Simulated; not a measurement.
TlF (started from an entry of an open crystallographic database), relaxed with r2SCAN+rVV10, was run under altered settings. All numbers are computed, without spin polarisation but where a row says otherwise.

```yaml
crystal:
  lattice:
    - [-1.94872, 1.94872, 2.75708]
    - [1.94872, -1.94872, 2.75708]
    - [1.94872, 1.94872, -2.75708]
  atoms:
    - { symbol: Tl, position: [0.00000, 0.00000, 0.00000] }
    - { symbol: F, position: [0.50000, 0.50000, 0.00000] }
```

The base run's other keys:
```yaml
kpoints:
  mp_grid: { grid: [6, 6, 6] }
hamiltonian:
  xc: pbesol
scf:
  occupations: { method: fixed }
  n_extra_bands: 4
```

It takes 6 iterations with 869 plane waves at 420 eV and 30 k points, and leaves a mean stress of +0.31 GPa. The gap over this mesh is 1.809 eV. It ran on 4 threads of Arm Neoverse V1, on a shared host.

Outcomes, with energy and stress as changes against the base:
```
                                setting            outcome  ΔF (meV/atom)  Δ mean stress (GPa)  gap on the mesh (eV)  iterations  wall time
hamiltonian.pseudopotentials: ultrasoft            refused              –                    –                     –           –     0.01 s
 scf.occupations: methfessel_paxton 0.5  converged, warned           +0.1                +0.01                 1.808           6     0.52 s
                 basis.ecutrho_ratio: 1  converged, warned            -93                -1.81                 1.909           6     0.57 s
                     basis.ecutwfc: 250  converged, warned          +1740                +0.76                 1.915           7     0.42 s
                     scf.mixing.ndim: 2          converged            0.0                 0.00                 1.808           9     0.58 s
 kpoints.mp_grid.shift: [0.5, 0.5, 0.5]          converged           -0.1                 0.00                 2.461           6     0.49 s
          hamiltonian.dispersion: rvv10            refused              –                    –                     –           –     0.01 s
                 basis.ecutrho_ratio: 2  converged, warned           -5.5                +0.52                 1.812           6     0.61 s
     scf.occupations: fermi_dirac 0.001          converged            0.0                 0.00                 1.809           6     0.51 s
                  scf.n_extra_bands: 24          converged            0.0                 0.00                 1.808           6     0.68 s
 scf.occupations: methfessel_paxton 1.5          converged            +39                -0.44                 1.788           6     0.52 s
                   hamiltonian.xc: hse6            refused              –                    –                     –           –     0.01 s
                   hamiltonian.xc: b3pw            refused              –                    –                     –           –     0.01 s
```
A dash marks a value that wasn't obtained or can't be compared. Stress is positive in compression. The base took 0.52 s.

- hamiltonian.pseudopotentials: ultrasoft. The input is refused before any iteration. Error: YAML parse error: line 13 column 29: unknown variant `uspp`, expected one of nc, nc_fr, paw, paw_fr, all_electron
- scf.occupations: methfessel_paxton 0.5. Energy, stress and gap stay within 1 meV an atom, 0.1 GPa and 0.005 eV of the base. The term −TS is +0.7 meV an atom, of a sign that arises since this scheme's broadening is partly negative. Warned: smearing energy in gap.
- basis.ecutrho_ratio: 1. The free energy moves by -93 meV an atom, the mean stress by -1.81 GPa and the gap on the mesh by +0.100 eV (to 1.909). A density grid this coarse aliases the density, so the change is an error. Warned: cutoff below recommended.
- basis.ecutwfc: 250. 339 plane waves in place of 869. The free energy moves by +1740 meV an atom, the mean stress by +0.76 GPa and the gap on the mesh by +0.107 eV (to 1.915). The basis is too small: these are errors of the cutoff. Warned: cutoff below recommended.
- kpoints.mp_grid.shift: [0.5, 0.5, 0.5]. The free energy moves by -0.1 meV an atom, the mean stress by 0.00 GPa and the gap on the mesh by +0.652 eV (to 2.461). The gap changes mostly because other points are sampled; a mesh that misses a band edge overestimates it.
- hamiltonian.dispersion: rvv10. It is rejected at once. Error: inconsistent input (hamiltonian.dispersion, hamiltonian.xc): `dispersion: rvv10` has no transferable b for PBE exchange — Sabatini et al. (2013) fitted b=6.3 to rPW86, and the PBE refits of Peng & Perdew (2017) are task-dependent (b=6.6 S22 / b=10.0 layered). Use `xc: {exchange: rpw86, correlation […]
- basis.ecutrho_ratio: 2. The free energy moves by -5.5 meV an atom, the mean stress by +0.52 GPa and the gap on the mesh by +0.004 eV (to 1.812). A density grid this coarse aliases the density, so the change is an error. Warned: cutoff below recommended.
- scf.occupations: methfessel_paxton 1.5. The free energy moves by +39 meV an atom, the mean stress by -0.44 GPa and the gap on the mesh by -0.020 eV (to 1.788). The term −TS is +100 meV an atom, of a sign that arises since this scheme's broadening is partly negative. 
- hamiltonian.xc: hse6. The program doesn't start. Error: YAML parse error: line 12 column 7: hamiltonian.xc: unknown variant `hse6`, expected one of […]
- hamiltonian.xc: b3pw. The input is refused before any iteration. Error: YAML parse error: line 12 column 7: hamiltonian.xc: unknown variant `b3pw`, expected one of […]

Within 1 meV an atom, 0.1 GPa and 0.005 eV of the base stay: scf.occupations: methfessel_paxton 0.5; scf.mixing.ndim: 2; scf.occupations: fermi_dirac 0.001; scf.n_extra_bands: 24.

Spin-orbit coupling is left out; in compounds of Pb, Bi, Tl or Hg it can lower a gap by up to about 1 eV, split its edges or invert the bands.
